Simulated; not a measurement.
**AcRuSi (BaPtSb-type structure)**

Computed with an electronic-structure code (plane waves, PAW, 600 eV cutoff): LDA, scalar-relativistic, no spin polarisation, 10×10×8 k-mesh, Gaussian smearing of 0.05 eV. The datasets are the program's generated set soft_2.

```
Ac Ru Si
1.0
     4.10421    0.00000    0.00000
    -2.05210    3.55435    0.00000
     0.00000    0.00000    4.53957
Ac Ru Si
1 1 1
Direct
  0.00000 0.00000 0.00000
  0.66667 0.33333 0.50000
  0.33333 0.66667 0.50000
```

The structure was built from a prototype; whether the compound forms in it isn't claimed.

The run above is the reference. The same cell was run again with other input settings; several of them aren't fit for production, so the rows show the settings' effect and aren't properties of the material.

| keys changed | outcome | ΔE (meV/atom) | P (GPa) | gap on the mesh (eV) | cell moment (μB) | largest force component (eV/Å) | SCF iterations | rough core-seconds | new warnings |
| --- | --- | --- | --- | --- | --- | --- | --- | --- | --- |
| none (reference) | converged | 0.0 | 0.0 | metal | – | 0.000 | – | – | – |
| basis.xc_grid: 1; hamiltonian.hubbard: {"sites": [{"species": "Ac", "l": "f", "u_eff": 8.0}], "double_counting": "fll"} | converged | – | 4.5 | metal | – | 0.000 | 9 | 50 | filled band counts differ across k points |

ΔE is the energy with the smearing extrapolated to zero. It is left out where the change alters the Hamiltonian or the spin treatment. The varied runs start from atomic densities (corrected by the program's trained start where that serves), with the default search for lower states unless a row changes it.

**Question.** What happens with these changes: hamiltonian.dispersion: "d3bjatm"; basis.xc_grid: 4?

**Answer.** outcome converged, P (GPa) -5.1, gap on the mesh (eV) metal, largest force component (eV/Å) 0.000, SCF iterations 9, rough core-seconds 60, new warnings dispersion damping borrowed.

The pair part of a dispersion correction pulls inward (a three-body part mostly pushes out), and in metals and ionic crystals with large ions it often overbinds.

1 further run (cut off, refused for memory, with changed atoms or starts, or in doubt) is left out.

Of the reference: No spin–orbit coupling, a notable omission for heavy elements. The cell is a metal with an odd number of electrons, and spin polarisation wasn't tried.

Hardware used for the timed run behind this: 4 threads of Arm Neoverse N1. The host was shared, and the program was a development build.
